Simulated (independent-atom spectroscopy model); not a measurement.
**Electron backscattering and penetration of Pr₂Bi**

Material: Pr₂Bi, density 8.168 g/cm³ (from a DFT-relaxed cell). Monte Carlo simulation with 6000 electron tracks, free-atom Dirac elastic cross sections and the Joy-Luo stopping power; no straggling, secondaries or channelling.

Beam tilt 60° from the normal.

| beam (keV) | backscatter coefficient | mean exit energy / beam energy | depth holding 99 % of tracks (nm) | median deposition depth (nm) | radius holding 90 % of exits (nm) |
| --- | --- | --- | --- | --- | --- |
| 2 | 0.58 | 0.75 | 40 | 8.2 | 23 |
| 15 | 0.60 | 0.82 | 710 | 190 | 380 |
| 50 | 0.62 | 0.84 | 4700 | 1300 | 2500 |

Run: 1.9 s of CPU time on 1 thread of Intel(R) Xeon(R) Processor @ 2.60GHz (shared host), peak memory 0.87 GiB.
